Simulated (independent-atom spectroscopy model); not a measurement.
X-ray reflectivity of La₂O₃ / GaN

Model calculation of the specular X-ray reflectivity by Parratt recursion with Névot-Croce roughness and Henke factors; no beam divergence or background; θ is the grazing angle of incidence, not 2θ. Photon energy 6930.3 eV; layers from the top.

```csv
layer,density (g/cm³),thickness (nm),roughness of its top (nm)
La₂O₃,6.47,1.84,0.3
GaN,6.15,substrate,0.29
```

(θ (°), log₁₀ R): (0.100, -0.03), (0.150, -0.04), (0.200, -0.06), (0.250, -0.08), (0.300, -0.10), (0.350, -0.14), (0.400, -0.46), (0.450, -1.07), (0.500, -1.42), (0.550, -1.69), (0.600, -1.91), (0.650, -2.11), (0.700, -2.27), (0.750, -2.43), (0.800, -2.56), (0.850, -2.68), (0.900, -2.79), (0.950, -2.90), (1.000, -2.99), (1.050, -3.07), (1.100, -3.15), (1.150, -3.23), (1.200, -3.29), (1.250, -3.36), (1.300, -3.42), (1.350, -3.48), (1.400, -3.53), (1.450, -3.59), (1.500, -3.64), (1.550, -3.69), (1.600, -3.74), (1.650, -3.79), (1.700, -3.84), (1.750, -3.89), (1.800, -3.94), (1.850, -3.99), (1.900, -4.04), (1.950, -4.09), (2.000, -4.14), (2.050, -4.19), (2.100, -4.25), (2.150, -4.30), (2.200, -4.35), (2.250, -4.41), (2.300, -4.46), (2.350, -4.52), (2.400, -4.57), (2.450, -4.63), (2.500, -4.69), (2.550, -4.75)

The reflectivity stays below one half from 0.4° on. Away from its ends the grid shows no minima deeper than 0.02 in log₁₀ R, and log₁₀ R is -4.7 at 2.55°.
